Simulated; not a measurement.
Question: HfGeSe in space group P4/nmm (No. 129; Se on 2c, Ge on 2a, Hf on 2c) is relaxed with plane-wave PAW r²SCAN. What lattice parameters of the conventional cell result?

Answer: a = 3.704 Å, c = 8.238 Å.

Question: Give the free coordinates with the occupied sites.

Answer: In one choice of origin and axes:

| atom | site | symmetry | x | y | z |
|---|---|---|---|---|---|
| Se | 2c | 4mm | 0.5000 | 0.0000 | 0.3785 |
| Ge | 2a | -4m2 | 0.0000 | 0.0000 | 0.0000 |
| Hf | 2c | 4mm | 0.0000 | 0.5000 | 0.2603 |

Question: Is it a metal or does it have a gap at this level?

Answer: No gap at this level.

The workflow started from an entry of the Crystallography Open Database (COD). Whether it is the stable phase at ambient conditions was not checked. The cell keeps a stress of up to 0.3 GPa. The r²SCAN relaxation kept the symmetry of its start; whether a distortion lowers the energy is not shown. No spin polarisation was allowed. A small band overlap can be real or an error of a semilocal functional. Scalar-relativistic: spin–orbit coupling is off unless named, which matters more the heavier the elements.

Potentials: the later of the program's two PAW sets.
